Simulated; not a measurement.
Input:

Input:
```yaml
crystal:
  lattice:
    - [2.4683761104, 0.0, 0.0]
    - [-1.2341880552, 2.1376764177, 0.0]
    - [0.0, 0.0, 4.0194107434]
  atoms:
    - { symbol: Co, position: [0.3333333333, 0.6666666667, 0.25] }
    - { symbol: Co, position: [0.6666666667, 0.3333333333, 0.75] }
kpoints:
  mp_grid: { grid: [19, 19, 10] }
hamiltonian:
  xc: r2scan
  pseudopotentials: { paw: { folder: ./paw }, kind: paw }
magnetization: { spin_polarized: true }
scf:
  occupations: { method: gaussian, width: 0.1 }
checkpoint: { read: metal.run }
output: { write_density: true, elf: true, volumetric_format: npy }
basis: { fft_grid_basis: typed }
```

Output (shortened):

```
Pseudopotentials: kind: paw
Pseudopotential: Co, paw, valence charge 17
Functional definition: r2SCAN
Crystal: 2 atoms, lattice volume = 21.209 Å³
Basis set: ecut = 500 eV, 549 PW (Γ), exchange–correlation on 80×80×120 points (64 copies of the dense FFT grid, shifted against one another)
Bands: 27, of which v1, the nominal top of the filled ones, is band 17 counted from 1 (16 counted from 0)
Symmetry: 24 space group operations
Space group: P63/mmc (ITA 194), of the structure as read, at distance tolerance 2.8e-5 Å
k-points: 240 of 3610
PAW frozen core: Co, regenerated for the run's functional
Initial density: read from a saved state, or passed on in memory by an earlier SCF of this step, an earlier step, the calling program or the single point that …
Stability of the state it starts from, as read at its close in the collinear treatment (another_mixer)
Start: spin-polarised; this step starts from the density that it was given
Initial wavefunctions: pseudopotential atomic-orbital guess
Eigensolver: davidson
Functional: x = r2scan, c = r2scan; τ floored in thin density (d = 2e-4 eV/Å³)
iter 1 solved again at ethr=7.49e-9 eV; its pass at ethr=3.10e-3 eV (dr2=2.55e-6 eV) is discarded
SCF iter   1: F=—  HF=-10263.054092 eV  |F-HF|=—  |Δ(HF+E_count)|=         —  Δρ=2.01e-7 (↑2.01e-7 ↓1.24e-7)  dr2=1.14e-11  dr2_τ=7.59e-14  dr2_m=3.66e-13  M=3.465 μB ∫|m|=4.091 μB  β_m=1.20  ethr=7.49e-9  ⟨swp⟩=3.9  Hψ=93794  notcnv=0
all-band conjugate gradients solve this SCF's bands
preconditioner: auto → none
SCF iter   2: F=-10263.054092 eV  HF=-10263.054092 eV  |F-HF|=2.36e-11  |Δ(HF+E_count)|=   6.30e-8  Δρ=2.55e-7 (↑2.55e-7 ↓2.13e-7)  dr2=2.54e-11  dr2_τ=8.64e-14  dr2_m=1.44e-13  M=3.465 μB ∫|m|=4.091 μB  ethr=1.00e-12  ⟨swp⟩=6.3  Hψ=55530  notcnv=0
SCF 1 converged in 2 iterations: F = -10263.054092 eV  dr2 = 2.54e-11
Stability not checked (another_mixer)
SCF converged after 2 iterations
Magnetization: 3.4652 μB (18.7326 up, 15.2674 down)
Absolute magnetization: 4.0991 μB (∫|ρ↑−ρ↓|, with the PAW one-centre terms)
Spin contamination: 0.1347 ħ² per cell (⟨S²⟩ above its minimum at these occupations)
Per-site moments (μB) at R_I (Å): [(1.8700318563311962, 1.0162811221080252), (1.8700318563311962, 1.0162811221080252)]
Free energy (F): -10263.054092 eV
Harris-Foulkes:  -10263.054092 eV  (|F-HF|=2.36e-11)
Internal energy: -10263.046856 eV  (E = F + TS)
E sigma→0 (E₀):  -10263.050474 eV
Entropy (-TS):   -0.007236 eV (-3.618 meV/atom)
Fermi energy:    19.260671 eV
--- Per-component energies (eV) ---
  E_band       = -521.859092
  E_kinetic    = 583.522372
  E_local      = -5238.262188  (includes V_loc(G=0)·N_el)
  E_nonlocal   = 873.951338
  E_hartree    = 2330.901821
  E_xc         = -173.348980
  E_vxc        = -257.949052  (∫ρ·V_xc dr)
  E_paw        = -3168.526573  (= ΣΔE_a)
  E_vpaw       = -1164.102110  (= ΣTr[D̂ρ^β])
  E_aug_tail   = -0.000144  (compensation charges beyond the density's cutoff)
  E_vtau       = 19.176555  (kinetic-family band-sum trace: ∫τ·v_τ [+ j·A + Jᵃ·Aᵃ] dr)
  E_ewald      = -5470.694092
  E_core_change = -0.590411  (= ΣΔE_core)
  E_smearing   = -0.007236  (= −TS)
  E_closure    = 0.000000  (closes the sum)
  Σ components = -10263.054092   (vs F -10263.054092, Δ=0.00e0)
  [band-id]    e_kinetic+e_local+e_nonlocal+2·e_hartree+e_vxc+e_vpaw+e_augmentation_tail+e_vtau = -521.859588   (vs E_band -521.859092, Δ=-4.96e-4)
--- Band table (eV; the first three rows and the last of 480) ---
  k-point 0 ↑: bands = ["-81.0725", "-81.0117", "-43.0707", "-42.7559", "-42.7559", "-42.7207", "-42.7061", "-42.7061", "9.6731", "13.3443", "15.8178", "15.8683", "15.8683", "16.1791", "16.1791", "16.5327", "16.5327", "17.6485", "17.6485", "18.8602", "25.5023", "41.9849", "44.8899", "44.8899", "45.1890", "45.3100", "46.1347"]
  k-point 1 ↑: bands = ["-81.0710", "-81.0132", "-43.0622", "-42.7547", "-42.7547", "-42.7294", "-42.7074", "-42.7074", "9.7787", "13.3339", "15.7923", "15.8392", "15.8392", "16.1514", "16.1514", "16.5979", "16.5979", "17.6430", "17.6430", "18.4057", "26.1520", "41.9455", "44.4022", "44.9766", "44.9858", "44.9858", "46.1724"]
  k-point 2 ↑: bands = ["-81.0667", "-81.0176", "-43.0377", "-42.7545", "-42.7511", "-42.7511", "-42.7109", "-42.7109", "10.0903", "13.2769", "15.7222", "15.7853", "15.7853", "16.0771", "16.0771", "16.7564", "16.7564", "17.4299", "17.6201", "17.6201", "27.7345", "41.5692", "42.7122", "44.4527", "45.2680", "45.2680", "46.2825"]
  k-point 239 ↓: bands = ["-77.9788", "-77.9788", "-40.0437", "-40.0437", "-39.9547", "-39.9547", "-39.7887", "-39.7887", "16.1739", "16.1739", "16.6442", "16.6442", "17.1904", "17.1904", "19.1805", "19.1805", "20.5776", "20.5776", "25.4181", "25.4181", "27.7810", "27.7810", "30.2197", "30.2197", "42.8939", "42.8939", "44.3946"]
  band table: 27 of 27 bands, residual norms ≤ 1.0e-3 eV
```

Cost: around 12 core-seconds (rough) on shared cores.

Space group P6_3/mmc (hcp (Mg type)). The r²SCAN relaxation kept the symmetry of its start. Spin order of the final state: ferromagnetic, chosen from 5 collinear starts compared on coarse meshes (ties went to the first, and starts can fall back to one state), not a proven ground state. Textbook magnetic order: ferromagnetic. Other orbital occupations within this spin state were not tried. For itinerant 3d metals, meta-GGAs of the SCAN family and hybrids are commonly reported to give too large moments. Axis ratios of metals converge slowly with the k-mesh, so a and c are less sure than the volume.

Potentials: the earlier of the program's two PAW sets. The files were generated under PBE; for other functionals the program regenerates the frozen cores, and for LDA and PBEsol the local potential too.

The program is a plane-wave DFT code.
